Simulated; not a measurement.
A generated cell, not matched to a known phase here, of PdS: Fm-3m (No. 225), cF8, rock salt type; a = 4.970 Å, b = 4.970 Å, c = 4.970 Å, α = 90.00°, β = 90.00°, γ = 90.00°; S 4a (0.000, 0.000, 0.000); Pd 4b (0.500, 0.500, 0.500). Method: PBEsol (plane waves to 420 eV, PAW, scalar-relativistic). Element references, the lowest calculated here: Pd (Fm-3m), S (Fddd).

### Question
Predict the formation energy of this Fm-3m form of PdS from the elements from PBEsol.

### Answer
-0.24 eV/atom.

A lower structure of this composition may exist. Known forms of PdS include space group No. 84.

Static energies, no anion corrections, no zero-point energy. Values are rounded to 0.01 eV/atom. Not shown to be the ambient phase of their composition (a lower form may be missing, and a cell relaxed within its start's symmetry can be a saddle point): PdS (Fm-3m). The compounds carry no spin polarisation.
